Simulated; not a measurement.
Relaxed candidate structures of GeS:

**A**
```xyz
4
Lattice="-1.8625 5.9376 2.1099 1.8625 -5.9376 2.1099 1.8625 5.9376 -2.1099" Properties=species:S:1:pos:R:3 pbc="T T T"
Ge     0.0000     7.6354     0.5315
S      0.0000     1.8613     0.9880
S      1.8625     4.0763    -1.1220
Ge     0.0000     4.2398     0.5315
```

**B**
```xyz
4
Lattice="3.7593 0.0000 0.0000 0.0000 5.4859 2.1070 0.0000 -5.4859 2.1070" Properties=species:S:1:pos:R:3 pbc="T T T"
Ge     0.9398     1.4537     3.1612
S      2.8194     1.6566     1.5203
S      0.9398    -1.6566     1.5203
Ge     2.8194    -1.4537     3.1612
```

**C**
```xyz
4
Lattice="3.7330 0.0000 0.0000 0.0000 5.6709 0.0000 0.0000 0.0000 4.1947" Properties=species:S:1:pos:R:3 pbc="T T T"
Ge     0.0000     4.1098     0.5129
S      1.8665     4.0120     2.1714
S      0.0000     1.6589     0.0740
Ge     1.8665     1.5612     2.6103
```

**D**
```xyz
4
Lattice="1.8554 -5.3837 0.0000 1.8554 5.3837 0.0000 0.0000 0.0000 4.2892" Properties=species:S:1:pos:R:3 pbc="T T T"
Ge     1.8554    -4.0137     3.7239
S      1.8554     1.6307     2.1098
S      1.8554    -1.6307     4.2544
Ge     1.8554     4.0137     1.5793
```

**E**
```xyz
8
Lattice="10.6629 0.0000 0.0000 0.0000 3.6806 0.0000 0.0000 0.0000 4.3556" Properties=species:S:1:pos:R:3 pbc="T T T"
Ge     6.6593     0.9201     0.5897
S      6.9387     2.7604     2.2014
S      9.0557     0.9201     0.0236
Ge     9.3351     2.7604     2.7675
Ge     1.3278     0.9201     1.5881
S      1.6072     2.7604     4.3320
S      3.7242     0.9201     2.1542
Ge     4.0037     2.7604     3.7659
```

Task: Order them by energy per atom (lowest first) at the level PBE-D3(BJ) (plane waves to 420 eV, PAW, scalar-relativistic).

Result: E (reference, the lowest among the structures calculated here), D (+9 meV/atom), B (+24 meV/atom), C (+39 meV/atom), A (+60 meV/atom)

Task: Give each candidate's band gap.

Result: No candidate is metallic. A: 0.25 eV (no spin-orbit coupling); B: 0.57 eV (no spin-orbit coupling); C: 1.04 eV (no spin-orbit coupling); D: 1.01 eV (no spin-orbit coupling); E: 1.23 eV (no spin-orbit coupling).

Each run could gain symmetry but not lose that of its start, so entries can be saddle points. E has the layered Pnma structure of real GeS; A to D are hypothetical cells, relaxed from other stackings of its layers. Static energies at zero pressure. Each cell has its own k-point mesh; energy differences are given only to the digits this allows. No spin polarisation in the result.
